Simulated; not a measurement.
hypothetical AlP (space group P6_422)

```cif
data_Al3P3
_chemical_formula_sum 'Al3 P3'
_space_group_name_H-M_alt 'P6422'
_space_group_IT_number 181
_space_group_name_Hall 'P 64 2 (0 0 2)'
_cell_length_a 3.85085
_cell_length_b 3.85085
_cell_length_c 8.69026
_cell_angle_alpha 90.000
_cell_angle_beta 90.000
_cell_angle_gamma 120.000
loop_
_atom_site_label
_atom_site_type_symbol
_atom_site_symmetry_multiplicity
_atom_site_Wyckoff_symbol
_atom_site_fract_x
_atom_site_fract_y
_atom_site_fract_z
_atom_site_occupancy
Al1 Al 3 c 0.50000 0.00000 0.00000 1
P1 P 3 d 0.50000 0.00000 0.50000 1
```

The relaxed cell is deformed in two ways at once: its volume V is scaled, and at that volume it is stretched along z (the c axis of the conventional cell) so that c/a changes. Fractional atomic positions are held.

Method: PBE (plane waves to 420 eV, PAW, scalar-relativistic). k mesh 10×10×4 (Γ-centred), Fermi-Dirac smearing 0.05 eV. Stress and pressure are positive under compression. AlP was placed on the given prototype; in this space group it isn't among the measured cells at hand, so it is a hypothetical phase, unless it forms under other conditions; the measured ambient cells at hand have space group No. 216. AlP was relaxed with its symmetry unable to fall. The relaxation of AlP began in P3_121 and ended in this group.

Predict the P (GPa) at all points of the grid V/V₀ = 0.920, 0.960, 1.000, 1.040, 1.080 by (c/a)/(c/a)₀ = 0.960, 0.980, 1.000, 1.020, 1.040.

P (GPa), with V/V₀ across and (c/a)/(c/a)₀ down:

```csv
(c/a)/(c/a)₀ \ V/V₀,0.920,0.960,1.000,1.040,1.080
0.960,9.4,4.4,0.3,-3.1,-5.7
0.980,9.2,4.2,0.1,-3.2,-5.8
1.000,9.1,4.1,0.0,-3.3,-6.0
1.020,8.9,3.9,-0.2,-3.4,-6.1
1.040,8.7,3.7,-0.3,-3.6,-6.2
```

(A scan under strain: stresses follow from slopes of the energy per volume, elastic moduli from its curvatures.)
